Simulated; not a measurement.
NdO2, first-principles data

NdO₂:
```
CELL_PARAMETERS angstrom
      3.31229     2.01184     0.00000
     -3.31229     2.01184     0.00000
     -0.90430     0.00000     6.45348
ATOMIC_POSITIONS crystal
  Nd 0.79734 0.20266 0.76959
  Nd 0.20266 0.79734 0.23041
  O  0.84832 0.15168 0.13889
  O  0.15168 0.84832 0.86111
  O  0.57546 0.42454 0.42594
  O  0.42454 0.57546 0.57406
```
The run started spin-polarised and ended ferromagnetic.

Space group C2/m (No. 12); conventional cell a = 6.6246 Å, b = 4.0237 Å, c = 6.5165 Å, α = 90.00°, β = 97.98°, γ = 90.00°.

Method: plane-wave PAW r²SCAN. The cell and atoms are relaxed at this level. Other levels are named where they apply.

**Cell and energy**

```json
{
  "volume_per_atom": "14.33 Å³",
  "density": "6.81 g/cm³"
}
```

**Electronic structure**

```json
{
 "band_gap": "1.89 eV (indirect)",
 "valence_band_maximum": "at Y2 (k = 0.500, 0.500, 0.000)",
 "conduction_band_minimum": "at A (k = 0.000, 0.000, 0.500)",
 "smallest_direct_gap_on_the_standard_path": "2.01 eV"
}
```

**Magnetism**

```json
{
 "magnetic_order": "ferromagnetic",
 "net_moment": "1.00 μB per atom"
}
```

The workflow started from a Materials Project entry (that database holds measured and hypothetical structures alike); the Crystallography Open Database copy checked does not list it. Its standing as an ambient phase is unchecked. The cell was relaxed with r²SCAN under the symmetry of its start; its stability against distortions is not shown here. The final state is ferromagnetic, the only order run, not a proven ground state. Caveat: open 4f shells can settle in a state that is not the lowest. Other orbital occupations within this spin state were not tried. No Hubbard U is applied. Spin–orbit coupling is left out wherever it is not named.

Potentials: the later of the program's two PAW sets.
